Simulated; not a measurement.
An input:

Input:
```yaml
crystal:
  lattice:
    - [0.0, 2.83146, 2.83146]
    - [2.83146, 0.0, 2.83146]
    - [2.83146, 2.83146, 0.0]
  atoms:
    - { symbol: Be, position: [0.0, 0.0, 0.0] }
    - { symbol: Te, position: [0.75, 0.75, 0.75] }
kpoints:
  mp_grid: { grid: [9, 9, 9] }
basis: { xc_grid: 2 }
hamiltonian:
  xc: pbe
  pseudopotentials: { kind: paw }
scf:
  occupations: { method: gaussian, width: 0.01 }
relax:
  f_tol: 0.01
  max_steps: 60
  cell: { stress_tol: 0.008 }
output: { eigenvalues: true }
```

Problem. How many symmetry operations and irreducible k-points will the run report?

Solution. 24 operations, 35 of 729 k-points.

Problem. With a cutoff of 420 eV, how many plane waves at Γ?

Solution. 893.

It took around 12 core-seconds (rough) on shared server cores.

Space group F-43m (zinc blende). Symmetry was held in the PBE relaxation. Scalar-relativistic: spin–orbit coupling is off unless named, which matters more the heavier the elements.

Potentials: the later of the program's two PAW sets.

The program is a plane-wave DFT code.
